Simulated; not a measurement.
Input and command of a calculation (plane waves; scalar-relativistic PAW potentials unless the input names others):

```yaml
crystal:
  lattice:
    - [3.2683328167, 1.8869728315, 4.3233339085]
    - [-3.2683328167, 1.8869728315, 4.3233339085]
    - [0.0, -3.7739456631, 4.3233339085]
  atoms:
    - { symbol: Al, position: [0.9908212062, 0.5091787938, 0.75] }
    - { symbol: Al, position: [0.75, 0.9908212062, 0.5091787938] }
    - { symbol: Al, position: [0.5091787938, 0.75, 0.9908212062] }
    - { symbol: Al, position: [0.0091787938, 0.4908212062, 0.25] }
    - { symbol: Al, position: [0.25, 0.0091787938, 0.4908212062] }
    - { symbol: Al, position: [0.4908212062, 0.25, 0.0091787938] }
    - { symbol: Cl, position: [0.5, 0.5, 0.5] }
    - { symbol: Cl, position: [0.0, 0.0, 0.0] }
basis:
  ecutwfc: 420
kpoints:
  mp_grid: { grid: [6, 6, 6] }
hamiltonian:
  xc: pbe
  pseudopotentials: { kind: nc }
scf:
  occupations: { method: gaussian, width: 0.1 }
  max_iter: 100
output:
  forces: true
  eigenvalues: true
  stress: true
relax:
  adjacent_minimum: "off"
  f_tol: 0.01
  max_steps: 80
  cell: { stress_tol: 0.05 }
magnetization:
  spin_polarized: true
  spin_orbit: true
```

```bash
dft run input.yaml --threads 1 --pin off --max-ram 2560MiB --backend cpu --events-out ev --progress --plain --runs-dir out
```

Question: Will this input run?

Answer: The program refuses it, because of spin-orbit coupling on scalar files and without noncollinear: true (magnetization: not typed → {"spin_polarized": true, "spin_orbit": true}; hamiltonian.pseudopotentials: not typed → {"kind": "nc"}). Without those keys it is accepted.

Abridged log:
```
Error: 2 input errors — fix all and re-run
  1. inconsistent input (magnetization.spin_orbit, magnetization.noncollinear): true requires noncollinear: true — spin–orbit coupling acts on 2-spinor wavefunctions; set both flags
  2. inconsistent input (magnetization.spin_orbit, hamiltonian.pseudopotentials.kind): true requires a fully-relativistic hamiltonian.pseudopotentials.kind (nc_fr or paw_fr), or kind: all_electron without datasets and paw, which then solves Dirac's equation on LAPW. paw_fr resolves this project's PAW files (source: dft) by j as it reads them
```